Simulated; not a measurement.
Clean, relaxed (111) surface of GdSe, space group Fm-3m (No. 225) (top face towards +c; held atoms: 1, 2, 3):

```yaml
crystal:
  lattice:
    - [4.13222, 0.00000, 0.00000]
    - [-2.06611, 3.57861, 0.00000]
    - [0.00000, 0.00000, 25.43485]
  atoms:
    - { symbol: Gd, position: [0.33333, 0.66667, 0.33419] }
    - { symbol: Se, position: [0.66667, 0.33333, 0.40051] }
    - { symbol: Gd, position: [0.00000, 0.00000, 0.46684] }
    - { symbol: Se, position: [0.33333, 0.66667, 0.53623] }
    - { symbol: Gd, position: [0.66667, 0.33333, 0.61086] }
    - { symbol: Se, position: [0.00000, 0.00000, 0.66698] }
```

Theory: DFT PBE+U, scalar-relativistic, plane waves, PAW. Plane waves to 420 eV, a k mesh through Γ of 9×9×1 on the computed 6-atom cell and Gaussian smearing (0.10 eV); U_eff Gd 6.00 eV on the f shells (Löwdin-orthogonalised atomic orbitals); collinear spin with starting moments 7.8 0.0 7.8 0.0 7.8 0.0 μB. A dipole correction removes the field between periodic images along c.

With the adsorbate the run is spin-polarised, its anchoring atom started with 2 μB.

The adsorption energy is E(slab + adsorbate) − E(slab) − E(free adsorbate, spin-polarised where open-shell).  With the adsorbate the cell is lengthened along c to keep the vacuum.

Q: S (atom) is put at the hollow (Se-Se-Se) at (0.33, 0.67) site, one adsorbate per 14.8 Å². What structure does it relax to?

A: E_ads = -1.06 eV. Contacts: S–Se 2.40 Å, S–Gd 2.83 Å.

```yaml
crystal:
  lattice:
    - [4.13222, 0.00000, 0.00000]
    - [-2.06611, 3.57861, 0.00000]
    - [0.00000, 0.00000, 27.43485]
  atoms:
    - { symbol: Gd, position: [0.33333, 0.66667, 0.30982] }
    - { symbol: Se, position: [0.66667, 0.33333, 0.37131] }
    - { symbol: Gd, position: [0.00000, 0.00000, 0.43280] }
    - { symbol: Se, position: [0.33333, 0.66667, 0.49658] }
    - { symbol: Gd, position: [0.66667, 0.33333, 0.56954] }
    - { symbol: Se, position: [0.00000, 0.00000, 0.63306] }
    - { symbol: S, position: [0.33333, 0.66667, 0.62477] }
```

Each end is the local minimum or symmetric point that its start leads to. On a slab this thin, differences under about 0.1 eV aren't settled.

The state reached may not be the lowest one. Spin-orbit coupling is left out, which matters for the bands of heavy elements.

Wall times, where recorded: PBE+U single point (2 atoms), 3.1 s; PBE+U cell relaxation (2 atoms), 29 s; PBE+U relaxation (3 runs, 6 to 7 atoms), 3.1 to 5.6 min each. They ran on 4 threads of Arm Neoverse N1. Launch command: `dft run input.yaml --threads 4 --pin off --max-ram 10240MiB --backend cpu --events-out ev --progress --plain --runs-dir out`. This isn't a like-for-like benchmark. The hosts were shared, so the times are rough. The program was a development build.
